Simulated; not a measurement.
CaF2 with Cu replacing Ca — gradients and hyperfine constants around a point defect

Defect: Cu replacing Ca, neutral cell, 24 atoms; a supercell of CaF2 (fluorite type, Fm-3m) built from a refined structure from the COD, with the ions relaxed around the defect (PBE).

```
Cu Ca F
1.0
     0.00000    5.46200    5.46200
     5.46200    0.00000    5.46200
     5.46200    5.46200    0.00000
Cu Ca F
1 7 16
Cartesian
  0.0000 0.0000 0.0000
  2.7310 2.7310 0.0000
  2.7310 0.0000 2.7310
  5.4620 2.7310 2.7310
  0.0000 2.7310 2.7310
  2.7310 5.4620 2.7310
  2.7310 2.7310 5.4620
  5.4620 5.4620 5.4620
  1.3242 1.3242 1.3242
  4.1378 4.1378 1.3242
  4.1378 1.3242 4.1378
  6.8387 4.0853 4.0853
  1.3242 4.1378 4.1378
  4.0853 6.8387 4.0853
  4.0853 4.0853 6.8387
  6.8387 6.8387 6.8387
  4.0853 4.0853 4.0853
  6.8387 6.8387 4.0853
  6.8387 4.0853 6.8387
  9.5998 6.7862 6.7862
  4.0853 6.8387 6.8387
  6.7862 9.5998 6.7862
  6.7862 6.7862 9.5998
  9.5998 9.5998 9.5998
```

Atom numbers follow the list; atoms alike are taken as one site, whose name carries the number of the first.

The defect sits at fractional position (0.0000, 0.0000, 0.0000).

The numbers come from a DFT calculation (PBE+U (U = 5.0 eV on Cu d), plane waves and PAW, scalar-relativistic, collinear spin, 420 eV cutoff, Γ-centred 3×3×3 k-points, Fermi–Dirac smearing 0.01 eV). Start moments as typed (μB): 1 on each Cu, none on the rest.

C_Q = eQV_zz/h, which is 24.18 MHz for Q = 1 b and V_zz = 10²¹ V/m²; η = (V_xx − V_yy)/V_zz.

Moments used: Q(63Cu) = -220.0 mb; Q(43Ca) = -40.80 mb. A dash for C_Q marks nuclei without such a moment.

A_iso = (2μ₀/3) g_e μB g_N μN ρ_s(0)/(2S h), the Fermi-contact part, from the all-electron spin density at the nucleus; none is given for heavy atoms that carry spin.

Problem. List the sites by distance from the defect with their parameters.

Solution. The cell carries 1 unpaired electron (S = 1/2).

```
site  atoms alike  distance (Å)  to the next image (Å)  V_zz (10²¹ V/m²)     η  C_Q (MHz)  m (μB)    A_iso (MHz)
  Cu            1          0.00                   7.72              35.9  0.00       -191    0.85  -186.8 (63Cu)
  F9            6          2.29                   6.00              2.98  0.05          –    0.01      4.3 (19F)
 F11            2          2.29                   6.00              5.72  0.00          –    0.05     91.9 (19F)
 Ca2            3          3.86                   3.86              0.39  0.36     -0.384    0.00     0.0 (43Ca)
 Ca3            3          3.86                   3.86              0.50  0.07     -0.492    0.00     0.3 (43Ca)
 F12            6          4.53                   4.53              0.38  0.07          –    0.00      0.9 (19F)
 F14            2          4.53                   4.53              0.37  0.00          –    0.00      0.1 (19F)
 Ca8            1          5.46                   5.46            -0.036  0.00      0.035    0.00     0.0 (43Ca)
```

In the pure host every site is cubic and has no gradient, so all of these come from the defect and its images; values under about 0.05 can also be noise of the relaxation.

The impurity has 8 F at 2.29 Å.

The defect repeats with the cell of 24 atoms, so it feels its images. Ca2, Ca3, F12, F14 and Ca8 lie about as near to a second image as to the first, so V_zz and η there (zeros too) aren't those beside a lone defect. The relaxation keeps the site symmetry m-3m of the start, so the impurity can't leave its site; a start off the site could end lower. The electronic state that the run reached has lower symmetry than the atoms (orbital or charge order), so like atoms can differ and cubic sites can carry a gradient. Semilocal functionals spread defect spins too far and underestimate core polarisation. Measured constants also hold orbital terms, which on transition-metal ions can be as large as the contact part and opposite in sign.

The run took 16 min of wall time (16 min of CPU time) and 2.3 GiB at its peak, on 1 thread of Arm Neoverse V2 (aarch64; 8 cores open to the job, memory cap 3.0 GiB, no GPU), a shared host with a load of 0.7 a core.
